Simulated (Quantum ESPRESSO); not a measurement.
Field gradients of Y2C(NO)2 from PBE PAW (JTH datasets; density from pw.x of a modified build of Quantum ESPRESSO, gradients reconstructed from it by a script), 25 Ha, k-mesh 7×7×2 through Γ:

```
CELL_PARAMETERS angstrom
      3.69814     0.00000     0.00000
     -1.84907     3.20268     0.00000
      0.00000     0.00000    16.33783
ATOMIC_POSITIONS crystal
  Y  0.66667 0.33333 0.41128
  Y  0.33333 0.66667 0.58872
  Y  0.33333 0.66667 0.91128
  Y  0.66667 0.33333 0.08872
  C  0.00000 0.00000 0.25000
  C  0.00000 0.00000 0.75000
  N  0.00000 0.00000 0.67492
  N  0.00000 0.00000 0.32508
  N  0.00000 0.00000 0.17492
  N  0.00000 0.00000 0.82508
  O  0.66667 0.33333 0.94834
  O  0.33333 0.66667 0.05166
  O  0.33333 0.66667 0.44834
  O  0.66667 0.33333 0.55166
```
The cell comes from the Materials Project (a computed structure). It is Y2C(NO)2 in P6₃/mmc; whether this form has been observed was not checked. Stability against distortions was not tested. Forces on the atoms reach 0.43 eV/Å at this level. The run has no spin polarisation.

Vzz is the sum of three terms, each taken along its main axis: the smooth valence density, the ions (nucleus and frozen core) with the augmentation charges of all other spheres, and the all-electron minus smooth density in the atom's own sphere. The split hangs on the datasets.  Cores are frozen. Against all-electron runs on small test molecules, this scheme's |Vzz| missed by +9 % on C, under 1 % on N, −2 to +6 % on O. Y had no test against all-electron runs.

```
site                      smooth valence density  ions and other spheres  own sphere  Vzz (a.u.)
------------------------  ----------------------  ----------------------  ----------  ----------
Y (atoms 1, 2, 3, 4)                       0.118                  -0.115  (withheld)  (withheld)
C (atoms 5, 6)                            -1.969                   1.731  (withheld)  (withheld)
N (atoms 7, 8, 9, 10)                     -0.651                   0.737  (withheld)  (withheld)
O (atoms 11, 12, 13, 14)                   0.141                  -0.156  (withheld)  (withheld)
```

Task: Some entries are withheld; supply them.

Result: 
- Y (atoms 1, 2, 3, 4), own sphere: 0.580
- Y (atoms 1, 2, 3, 4), Vzz (a.u.): 0.583
- C (atoms 5, 6), own sphere: -0.338
- C (atoms 5, 6), Vzz (a.u.): -0.576
- N (atoms 7, 8, 9, 10), own sphere: 0.007
- N (atoms 7, 8, 9, 10), Vzz (a.u.): 0.093
- O (atoms 11, 12, 13, 14), own sphere: -0.039
- O (atoms 11, 12, 13, 14), Vzz (a.u.): -0.055
